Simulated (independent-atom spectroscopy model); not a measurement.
## Electron backscattering and penetration of Mn₆RhPt

Material: Mn₆RhPt, density 9.156 g/cm³ (from a DFT-relaxed cell). Monte Carlo simulation with 6000 electron tracks, free-atom Dirac elastic cross sections and the Joy-Luo stopping power; no straggling, secondaries or channelling.

Beam tilt 45° from the normal.

| beam (keV) | backscatter coefficient | mean exit energy / beam energy | depth holding 99 % of tracks (nm) | median deposition depth (nm) | radius holding 90 % of exits (nm) |
| --- | --- | --- | --- | --- | --- |
| 3 | 0.43 | 0.73 | 51 | 13 | 29 |
| 5 | 0.45 | 0.74 | 110 | 29 | 62 |
| 10 | 0.44 | 0.76 | 320 | 87 | 190 |

Run: 0.60 s of CPU time on 1 thread of Intel(R) Xeon(R) Processor @ 2.60GHz (shared host), peak memory 0.87 GiB.
